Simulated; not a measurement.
Consider the following.

FeGe:
```
FeGe
1.0
   -1.62268     1.62268     5.16425
    1.62268    -1.62268     5.16425
    1.62268     1.62268    -5.16425
Fe Ge
2 2
Direct
  0.24610   0.24610   0.00000
  0.49610   0.99610   0.50000
  0.66990   0.66990   0.00000
  0.91990   0.41990   0.50000
```
The run is spin-polarised.

This is the PBE-relaxed structure.

All from the unnamed program at the PBE level (PAW), unless another level is named. Predict the magnetic order.

antiferromagnetic.

Space group I4_1md. The cell is a constructed one: a structure type filled with these elements; neither database checked (COD, Materials Project) lists it. COD files the formula under space group No. 198, so this cell is another polymorph or a model. Whether it is the stable phase at ambient conditions was not checked. The PBE relaxation kept the symmetry of its start, as lowered by the spin order; whether a distortion lowers the energy is not shown. The final state is antiferromagnetic, chosen from 2 collinear starts compared on coarse meshes (ties went to the first, and starts can fall back to one state), not a proven ground state.

Potentials: the later of the program's two PAW sets.
